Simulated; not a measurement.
Profile along the Ga–N line in hypothetical GaN (space group Pm-3n)

hypothetical GaN (space group Pm-3n)

```yaml
crystal:
  lattice:
    - [5.51311, 0.00000, 0.00000]
    - [0.00000, 5.51311, 0.00000]
    - [0.00000, 0.00000, 5.51311]
  atoms:
    - { symbol: Ga, position: [0.25000, 0.00000, 0.50000] }
    - { symbol: Ga, position: [0.75000, 0.00000, 0.50000] }
    - { symbol: Ga, position: [0.50000, 0.75000, 0.00000] }
    - { symbol: Ga, position: [0.50000, 0.25000, 0.00000] }
    - { symbol: Ga, position: [0.00000, 0.50000, 0.75000] }
    - { symbol: Ga, position: [0.00000, 0.50000, 0.25000] }
    - { symbol: N, position: [0.25000, 0.50000, 0.00000] }
    - { symbol: N, position: [0.75000, 0.50000, 0.00000] }
    - { symbol: N, position: [0.00000, 0.75000, 0.50000] }
    - { symbol: N, position: [0.00000, 0.25000, 0.50000] }
    - { symbol: N, position: [0.50000, 0.00000, 0.75000] }
    - { symbol: N, position: [0.50000, 0.00000, 0.25000] }
```

Fields along a shortest Ga–N line of a {100} plane (1.95 Å), from Ga to N, interpolated on the slice's grid (step about 0.2 Å). The numbers are results of PBEsol (plane waves to 420 eV, PAW, scalar-relativistic), not measurements. k mesh 5×5×5. These are valence fields of a PAW run, semicore shells included where kept as valence: close to a nucleus they are smooth pseudo fields. GaN was placed on the given prototype; in this space group it isn't among the measured cells at hand, so it is a hypothetical phase, unless it forms under other conditions; the measured ambient cells at hand have space group No. 186 or 216. GaN was relaxed with its symmetry unable to fall.

```json
[
 {"distance from Ga (Å)": "0.00", "valence electron density (e/Å³)": "52.85", "electron localisation function": "x"},
 {"distance from Ga (Å)": "0.20", "valence electron density (e/Å³)": "34.52", "electron localisation function": "x"},
 {"distance from Ga (Å)": "0.39", "valence electron density (e/Å³)": "10.46", "electron localisation function": "x"},
 {"distance from Ga (Å)": "0.59", "valence electron density (e/Å³)": "2.22", "electron localisation function": "0.12"},
 {"distance from Ga (Å)": "0.78", "valence electron density (e/Å³)": "0.85", "electron localisation function": "0.25"},
 {"distance from Ga (Å)": "0.97", "valence electron density (e/Å³)": "0.74", "electron localisation function": "0.46"},
 {"distance from Ga (Å)": "1.17", "valence electron density (e/Å³)": "1.05", "electron localisation function": "0.79"},
 {"distance from Ga (Å)": "1.36", "valence electron density (e/Å³)": "1.85", "electron localisation function": "0.84"},
 {"distance from Ga (Å)": "1.56", "valence electron density (e/Å³)": "3.06", "electron localisation function": "x"},
 {"distance from Ga (Å)": "1.75", "valence electron density (e/Å³)": "3.62", "electron localisation function": "x"},
 {"distance from Ga (Å)": "1.95", "valence electron density (e/Å³)": "3.51", "electron localisation function": "x"}
]
```

x: too close to a nucleus for the ELF to mean much.

Density on the Ga–N line (1.95 Å) at its density minimum, 0.9 Å from Ga: 0.73 e/Å³. ELF at that point: 0.4. ELF maximum in the middle third of the Ga–N line: 0.85, 1.3 Å from Ga.
